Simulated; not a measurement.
SrGa₂ in space group P6/mmm (No. 191; Sr on 1a, Ga on 2d), r²SCAN in a plane-wave PAW code, all energies at zero smearing, with the estimated change up to a 700 eV cutoff added, with one set of potentials and settings (totals compare only within such a set). Cell of 3 atoms (1 Sr, 2 Ga): -11137.466 eV.

| element | reference phase | E (eV/atom) |
|---|---|---|
| Sr | P6_3/mmc, 2 atoms in the cell | -3555.1144 |
| Ga | Cmce, 4 atoms in the cell | -3790.2689 |

Formation energy per atom, worked out: (-11137.466 − 1×(-3555.1144) − 2×(-3790.2689))/3 = -0.605 eV/atom (-58 kJ per mol of atoms), at 0 K, without zero-point energy or fitted corrections.

The workflow started from a Materials Project entry (that database holds measured and hypothetical structures alike); the Crystallography Open Database copy checked does not list it. Its standing as an ambient phase is unchecked. The r²SCAN relaxation kept the symmetry of its start; whether a distortion lowers the energy is not shown. The references are the lowest solids computed at this level, not always the standard phases.

Potentials: the later of the program's two PAW sets.
